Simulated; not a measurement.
Given:

ZnO:
```xyz
2
Lattice="0.0000 2.1325 2.1325 2.1325 0.0000 2.1325 2.1325 2.1325 0.0000" Properties=species:S:1:pos:R:3 pbc="T T T"
Zn     2.1325     2.1325     2.1325
O      0.0000     0.0000     0.0000
```

This is the PBEsol-relaxed structure.

All from PBEsol in a plane-wave PAW code, unless another level is named. Estimate the smallest direct gap on the standard path.

2.30 eV.

Next, the electron effective mass?

0.18 mₑ (isotropic).

Give the band gap.

0.87 eV (indirect).

And the HSE06 gap on the PBEsol cell?

2.75 eV.

Give the weight of the conduction-edge state by species (Voronoi cells).

Zn 53 %, O 47 %.

Give the weight of the valence-edge state by species (Voronoi cells).

O 71 %, Zn 29 %.

Space group Fm-3m (rock salt). This is a known high-pressure phase of the composition, computed here at zero pressure and temperature. The PBEsol relaxation kept the symmetry of its start; phonons on a q-mesh show no instability.

Potentials: the later of the program's two PAW sets.
